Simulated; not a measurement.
MgIn2O4 in space group I-4 (No. 82; In on 2b, In on 2d, Mg on 2a, O on 8g) at seven volumes, PBEsol (plane waves, PAW), shape and atoms relaxed at each. One row is withheld.

| V (Å³/atom) | P (GPa) | gap on the k-mesh (eV) |
|---|---|---|
| 14.641 | 6.64 | 1.50 |
| 15.124 | 4.27 | 1.48 |
| 15.607 | ? | ? |
| 16.090 | 0.00 | 1.40 |
| 16.572 | -1.92 | 1.34 |
| 17.055 | -3.71 | 1.27 |
| 17.538 | -5.39 | 1.20 |

Q: Fit the shown pressures and predict the withheld one.

A: Third-order Birch–Murnaghan: P = (3/2)B₀(x^(7/2) − x^(5/2))[1 + (3/4)(B′ − 4)(x − 1)] with x = (V₀/V)^(2/3). Least squares on the six rows gives V₀ = 16.090 Å³/atom, B₀ = 66.75 GPa, B′ = 1.36. At V = 15.607, x = 1.0205 and P = 2.07 GPa. The run itself gave 2.07 GPa.

Q: Do the same for the gap.

A: A parabola in y = ln(V/V₀) gives E_g = 1.40 + (-1.7)y + (-7)y² eV; at y = -0.0305 that is 1.44 eV. The run gave 1.44 eV.

The cell is a constructed one: a structure type filled with these elements; neither database checked (COD, Materials Project) lists it. Whether it is the stable phase at ambient conditions was not checked. The cell was relaxed with PBEsol under the symmetry of its start. At this level the phase is mechanically unstable. Scalar-relativistic: spin–orbit coupling is off unless named, which matters more the heavier the elements.

Potentials: the earlier of the program's two PAW sets. The files were generated under PBE; for other functionals the program regenerates the frozen cores, and for LDA and PBEsol the local potential too.
